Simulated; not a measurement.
NbCuN₂ in space group R-3m (No. 166; Nb on 3b, Cu on 3a, N on 6c) at seven volumes, r²SCAN (plane waves, PAW), shape and atoms relaxed at each. One row is withheld.

| V (Å³/atom) | P (GPa) | gap on the k-mesh (eV) |
|---|---|---|
| 11.267 | 23.76 | 0.28 |
| 11.638 | 14.61 | 0.35 |
| 12.010 | 6.75 | 0.41 |
| 12.381 | 0.00 | 0.45 |
| 12.752 | -5.80 | 0.49 |
| 13.124 | -10.77 | 0.52 |
| 13.495 | ? | ? |

Question: Fit the shown pressures and predict the withheld one.

Answer: P = (3/2)B₀(x^(7/2) − x^(5/2))[1 + (3/4)(B′ − 4)(x − 1)] with x = (V₀/V)^(2/3). Least squares on the six rows gives V₀ = 12.381 Å³/atom, B₀ = 208 GPa, B′ = 4.05. At V = 13.495, x = 0.9442 and P = -15.05 GPa. The run itself gave -15.02 GPa.

Question: Do the same for the gap.

Answer: A parabola in y = ln(V/V₀) gives E_g = 0.45 + (1.4)y + (-5)y² eV; at y = 0.0862 the fit with unrounded coefficients gives 0.54 eV. The run gave 0.55 eV.

The start of the workflow was typed in or built on a structure type; neither database checked (COD, Materials Project) lists it. Its standing as an ambient phase is unchecked. Symmetry was held in the r²SCAN relaxation; whether a distortion lowers the energy is not shown. The workflow began spin-polarised and lost its moments. Spin–orbit coupling is left out wherever it is not named.

Potentials: the earlier of the program's two PAW sets. The files were generated under PBE; for other functionals the program regenerates the frozen cores, and for LDA and PBEsol the local potential too.
